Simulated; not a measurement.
Question: Volume from LDA minus that from PBE (% of the latter), each on its own relaxed cell (plane waves, PAW; no spin–orbit coupling, no Hubbard U), over 22 phases of the class «oxides of main-group metals» (taken loosely, with zinc and silicon counted in): what sign and size do you expect?

Answer: Mean -9.1 %, median -7.4 %, mean absolute 9.1 %; eight in ten lie between -17.1 and -6.6 %, and 0 % are above zero.

Some cases that may be named, with their rank among the 22 from the lowest: PbO, P4/nmm (Pb on 2c, O on 2a) -17.4 % (rank 3); ZnO, wurtzite -8.1 % (rank 10); CaO, rock salt -7.4 % (rank 12); SrO, rock salt -7.4 % (rank 13); SnO2, rutile -5.7 % (rank 21); SiO2, rutile -4.8 % (rank 22).

The phases are those computed here (of each formula those with measured values and the lowest at some level), not a balanced benchmark, and neither functional is the truth. Pairs that end in unlike spin orders or unlike minima (c/a over 6 % apart, 30 % for weakly bound crystals), magnets with 4f shells, solids of gases and phases set aside for tests are left out.

5 are weakly bound layers, chains or molecules. 1 relaxed far from the usual cell at some level.

Not the usual ambient phase: SiO2, rutile. Relaxed far from the usual cell of the phase: PbO, P4/nmm (Pb on 2c, O on 2a) with PBE. Weakly bound layers, chains or molecules computed without a dispersion correction, so cells and soft constants are ill determined: PbO, P4/nmm (Pb on 2c, O on 2a) with LDA; PbO, P4/nmm (Pb on 2c, O on 2a) with PBE. All cells were relaxed under the symmetry of their starts (and spin orders); stability against distortions was not tested throughout. Scalar-relativistic: spin–orbit coupling is off unless named, which matters more the heavier the elements.

Potentials: the later of the program's two PAW sets.

The program is a plane-wave DFT code.
